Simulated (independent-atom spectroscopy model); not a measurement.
## Angle-resolved photoemission from 2.6 nm BN on Al₂O₃

Calculated: angle-resolved photoelectron peak ratio of a uniform film on a substrate, with effective attenuation lengths from TPP-2M inelastic mean free paths (nominal band gaps) corrected for elastic scattering by the single-scattering albedo, Dirac-Hartree-Slater cross sections, magic-angle geometry in the dipole approximation. Angles are from the surface normal. Film BN (1.86 g/cm³) on Al₂O₃ (3.95 g/cm³), photon energy 1253.6 eV, peaks N 1s (film) and O 1s (substrate).

Attenuation lengths: 2.37 nm for the film peak in the film, 2.06 nm for the substrate peak in the film and 1.62 nm in the substrate.

The ratio is R = R∞·[1 − exp(−d/(L_f cos θ))]/exp(−d/(L_s cos θ)), with L_f and L_s the first two lengths and R∞ = 0.5907 the ratio of the bulk signals, which holds the third.

```tsv
emission angle (°)	film/substrate ratio
0	1.39
10	1.43
20	1.56
30	1.82
40	2.33
45	2.77
50	3.44
55	4.54
```
